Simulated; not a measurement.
A starting guess for V₂GeB₂:

```yaml
crystal:
  lattice:
    - [2.94392, 0.00000, 0.00000]
    - [-1.47196, 2.54951, 0.00000]
    - [0.00000, 0.00000, 7.58700]
  atoms:
    - { symbol: V, position: [0.33333, 0.66667, 0.69940] }
    - { symbol: V, position: [0.33333, 0.66667, 0.30060] }
    - { symbol: Ge, position: [0.00000, 0.00000, 0.00000] }
    - { symbol: B, position: [0.00000, 0.00000, 0.50000] }
    - { symbol: B, position: [0.66667, 0.33333, 0.50000] }
```

Spin-polarised; directions of the starting spins, atom by atom: ↑ ↑ 0 0 0.

### Question
What pressure and largest force component does r²SCAN in a plane-wave PAW code find here?

### Answer
-8.4 GPa and 0.51 eV/Å.

### Question
Cell and atoms are relaxed under the start's symmetry. What changes?

### Answer
The volume shrinks by 8.3 % and the energy changes by -148 meV/atom; space group P-6m2. Structure at the end of this first relaxation, on a coarse k-mesh:
```yaml
crystal:
  lattice:
    - [3.00500, 0.00000, 0.00000]
    - [-1.50250, 2.60241, 0.00000]
    - [0.00000, 0.00000, 6.67629]
  atoms:
    - { symbol: V, position: [0.33333, 0.66667, 0.71433] }
    - { symbol: V, position: [0.33333, 0.66667, 0.28567] }
    - { symbol: Ge, position: [0.00000, 0.00000, 0.00000] }
    - { symbol: B, position: [0.00000, 0.00000, 0.50000] }
    - { symbol: B, position: [0.66667, 0.33333, 0.50000] }
```

The start of the workflow was typed in or built on a structure type; neither database checked (COD, Materials Project) lists it. Whether it is the stable phase at ambient conditions was not checked. The cell was relaxed with r²SCAN under the symmetry of its start; its stability against distortions is not shown here. The relaxation began spin-polarised, and its moments fell to about 0.1 μB on each V atom; other magnetic orders were not compared here.

Potentials: the earlier of the program's two PAW sets. The files were generated under PBE; for other functionals the program regenerates the frozen cores, and for LDA and PBEsol the local potential too.
